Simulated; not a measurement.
Consider the following.

TiPbO$_{3}$:
```
TiPbO3
1.0
    3.96646     0.00000     0.00000
    0.00000     3.96646     0.00000
    0.00000     0.00000     3.96646
Pb Ti O
1 1 3
Direct
  0.00000   0.00000   0.00000
  0.50000   0.50000   0.50000
  0.00000   0.50000   0.50000
  0.50000   0.50000   0.00000
  0.50000   0.00000   0.50000
```

This is the PBE-relaxed structure.

Task: All from PBE in a plane-wave PAW code, unless another level is named. Estimate the electron effective mass, band 2 of 3 at the edge.

Result: 0.46 along [100], 0.85 along [110], 0.67 along [111] (mₑ).

Task: And the hole effective mass?

Result: 0.24, 0.77, 0.77 mₑ (principal values).

Task: Predict the band gap.

Result: 1.66 eV (smallest direct gap 1.66 eV).

Task: Next, the valence-band maximum?

Result: at X.

Task: Predict the weight of the conduction-edge state by species (Voronoi cells).

Result: Ti 84 %, O 16 %.

Space group Pm-3m (cubic perovskite). This is a known high-temperature phase of the composition, computed here at zero pressure and temperature. The cell was relaxed with PBE under the symmetry of its start; its stability against distortions is not shown here. The run is not spin-polarised. The program gave a warning on the electronic state, which may not be the lowest. Scalar-relativistic: spin–orbit coupling is off unless named, which matters more the heavier the elements.

Potentials: the later of the program's two PAW sets.
